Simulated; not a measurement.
Au₂SO₂: settings compared

Run with:

```bash
dft run input.yaml --threads 1 --pin off --max-ram 2560MiB --backend cpu --events-out ev --progress --plain --runs-dir out
```

input.yaml:

```yaml
crystal:
  lattice:
    - [3.581931, 0.0, 0.0]
    - [-1.790965, 3.102046, 0.0]
    - [0.0, 0.0, 6.138557]
  atoms:
    - { symbol: O, position: [0.6667, 0.3333, 0.6287] }
    - { symbol: O, position: [0.3333, 0.6667, 0.3713] }
    - { symbol: Au, position: [0.66667, 0.33333, 0.27929] }
    - { symbol: Au, position: [0.33333, 0.66667, 0.72071] }
    - { symbol: S, position: [0.0, 0.0, 0.0] }
  symmetry: { tolerance: 0.0003 }
kpoints:
  mp_grid: { grid: [6, 6, 3], shift: [0, 0, 0] }
magnetization:
  spin_polarized: false
scf:
  occupations: { method: fermi_dirac }
hamiltonian:
  pseudopotentials: { kind: paw }
  xc: pbe
basis:
  ecutwfc: 420
output:
  forces: true
  stress: true
  eigenvalues: true
```

Origin of the cell: a known structure type with other elements, at an estimated volume, so it need not be a known compound.

The smearing width isn't typed, so it takes its default of 0.1 eV.

Output of this run (shortened):

```
Warning: the atoms were moved onto the symmetric positions of the space group found under crystal.symmetry.tolerance 3.0e-4 (fractional; no operation is sought that the atoms, as they stand i […]
Pseudopotentials: kind: paw
Pseudopotential: O, paw, valence charge 6, recommended cutoff 420 eV (normal), O.paw
Pseudopotential: Au, paw, valence charge 19, recommended cutoff 420 eV (normal), Au.paw
Pseudopotential: S, paw, valence charge 6, recommended cutoff 420 eV (normal), S.paw
Functional definition: PBE
  exchange = pbe_x(kappa = kappa, mu = beta*pi^2/3)
  correlation = pbe_c(beta = beta)
Crystal: 5 atoms, lattice volume = 68.207 Å³
Basis set: ecut = 420 eV, 1299 PW (Γ), exchange–correlation on 48×48×90 points (8 copies of the dense FFT grid, shifted against one another)
Bands: 34, of which v1, the nominal top of the filled ones, is band 28 counted from 1 (27 counted from 0)
Symmetry: 12 space group operations
[… 8 lines left out …]
Initial density: superposition of atomic densities (neutral atoms: chi_scale 0, normalization atom), corrected by the library's trained network
Functional: x = pbe(κ = 0.804, μ = 0.219515), c = pbe(β = 0.066725)
SCF iter   1: F=—  HF=-28328.101308 eV  Δρ=8.69e-3  dr2=4.38e-2
SCF iter   2: F=—  HF=-28328.095675 eV  Δρ=4.33e-3  dr2=1.14e-2
SCF iter   3: F=—  HF=-28328.092056 eV  Δρ=9.86e-4  dr2=1.30e-3
SCF iter   4: F=—  HF=-28328.091748 eV  Δρ=4.96e-4  dr2=1.81e-4
SCF iter   5: F=—  HF=-28328.091713 eV  Δρ=1.63e-4  dr2=2.69e-5
SCF iter   6: F=—  HF=-28328.091715 eV  Δρ=4.31e-5  dr2=1.38e-6
SCF iter   7: F=-28328.091715 eV  HF=-28328.091715 eV  Δρ=6.11e-6  dr2=2.06e-8
SCF 1 converged in 7 iterations: F = -28328.091715 eV  dr2 = 2.06e-8
SCF converged after 7 iterations
Free energy (F): -28328.091715 eV
Harris-Foulkes:  -28328.091715 eV  (|F-HF|=5.45e-9)
Internal energy: -28327.981429 eV  (E = F + TS)
E sigma→0 (E₀):  -28328.036572 eV
Entropy (-TS):   -0.110286 eV (-22.057 meV/atom)
Fermi energy:    13.624999 eV
--- Per-component energies (eV) ---
  E_band       = -585.032917
  E_kinetic    = 1658.687154
  E_local      = -5360.804540  (includes V_loc(G=0)·N_el)
  E_nonlocal   = 275.580969
  E_hartree    = 2229.147768
  E_xc         = -697.415536
  E_vxc        = -822.143582  (∫ρ·V_xc dr)
  E_paw        = -20326.793204  (= ΣΔE_a)
  E_vpaw       = -794.652459  (= ΣTr[D̂ρ^β])
  E_aug_tail   = 0.006893  (compensation charges beyond the density's cutoff)
  E_ewald      = -6106.390932
  E_smearing   = -0.110286  (= −TS)
  Σ components = -28328.091715   (vs F -28328.091715, Δ=0.00e0)
--- Forces (eV/Å), atoms counted from 1 ---
  atom   1  O      0.000000     0.000000     0.627279
  atom   2  O      0.000000     0.000000    -0.627279
  atom   3  Au     0.000000    -0.000000    -3.280301
  atom   4  Au    -0.000000     0.000000     3.280301
  atom   5  S      0.000000    -0.000000     0.000000
  max |Σ_I F_I| component: 0.0 eV/Å
--- Stress (GPa, compression-positive) ---
       13.750285       0.000000      -0.000000
        0.000000      13.750285      -0.000000
       -0.000000       0.000000      13.249858
  P = ⅓ Tr σ = 13.5835 GPa (135.835 kbar)
```

The same input was run again with these changes:

1. `basis.xc_grid` default → 1; `scf.n_extra_bands` default → 8; `hamiltonian.dispersion` default → d3bjatm
2. `kpoints.mp_grid.grid` [6, 6, 3] → [4, 4, 2]; `scf.n_extra_bands` default → 32
3. `hamiltonian.hubbard` default → { sites: [{ species: Au, l: d, u_eff: 8.0 }], double_counting: fll }; `scf.convergence.dr2_threshold` default → 0.0001
4. `crystal.lattice` scaled; `scf.max_iter` default → 60

```csv
run,end,SCF iterations,P (GPa),max force component (eV/Å),moment (μB),ΔE(σ→0) (meV/atom)
base,converged,7,13.58,3.280,–,0
1,converged,7,10.25,3.278,–,–
2,converged,7,13.42,3.230,–,-18.37
3,converged,6,20.86,3.612,–,–
4,converged,21,-1.00,0.311,–,–
```

Energies are compared only where functional, datasets, charge and starting cell are the same.

Not properties of the system: run 2 (too coarse or loose: `kpoints.mp_grid.grid` = [4, 4, 2]), run 3 (too coarse or loose: `scf.convergence.dr2_threshold` = 0.0001), run 4 (a lattice typed in bohr).

Caveats of the base run: no spin, though holes on the anions or broken bonds may carry moments; no spin-orbit coupling, though heavy elements are present; the k mesh is coarse if the cell is a metal.

Run 3: the SCF threshold is loose for forces.

Time of the base run: 4.1 s on 1 thread of Intel(R) Xeon(R) Platinum 8488C (Sapphire Rapids), with other jobs on the host, peak memory 0.39 GiB, from the program's own first density.
